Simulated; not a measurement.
ZnSiP$_{2}$ (chalcopyrite, I-42d) at seven volumes, the unnamed program at the r²SCAN level (PAW), shape and atoms relaxed at each. One row is withheld.

```
V (Å³/atom)  P (GPa)  gap on the k-mesh (eV)
-----------  -------  ----------------------
17.212         10.85                    1.32
17.779          6.64                    1.41
18.347          3.06                    1.49
18.914          0.00                    1.55
19.482             ?                       ?
20.049         -4.79                    1.68
20.616         -6.67                    1.73
```

Question: Fit the shown pressures and predict the withheld one.

Answer: P = (3/2)B₀(x^(7/2) − x^(5/2))[1 + (3/4)(B′ − 4)(x − 1)] with x = (V₀/V)^(2/3). Least squares on the six rows gives V₀ = 18.916 Å³/atom, B₀ = 93.5 GPa, B′ = 4.37. At V = 19.482, x = 0.9805 and P = -2.58 GPa. The run itself gave -2.59 GPa.

Question: Do the same for the gap.

Answer: A parabola in y = ln(V/V₀) gives E_g = 1.56 + (2.2)y + (-3)y² eV; at y = 0.0295 that is 1.62 eV. The run gave 1.62 eV.

The cell was relaxed with r²SCAN under the symmetry of its start.

Potentials: the later of the program's two PAW sets.
